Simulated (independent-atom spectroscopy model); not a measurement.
Calculated for a thin film: kinematic factor at the mean atomic weight, Rutherford cross section in the laboratory frame with L'Ecuyer screening, area = atoms × cross section. Energy loss, isotope splitting and nuclear resonances are left out, resolution is ideal, and atoms about as light as the ion give no peak. Conditions: 1.5 MeV ⁴He ions, scattering angle 170°.

Question: Which composition gives this spectrum?

```csv
energy (keV),relative intensity
956,28.3
1292,70.1
1331,100.0
```

In this model the signal per atom, relative to the largest, is 0.0944 for the peak at 956, 0.701 for the peak at 1292, 1.00 for the peak at 1331.

A. Cs₂PdCl₆
B. Cs₂Pd₂Cl₃
C. CsPdCl₃
D. Cs₂PdCl₄

Answer: C. Assignments: 956 Cl, 1292 Pd, 1331 Cs. Intensity over signal per atom gives Cl 28.3/0.0944 ≈ 300, Pd 70.1/0.701 ≈ 100, Cs 100.0/1.00 ≈ 100, in the ratio 3 : 1 : 1.
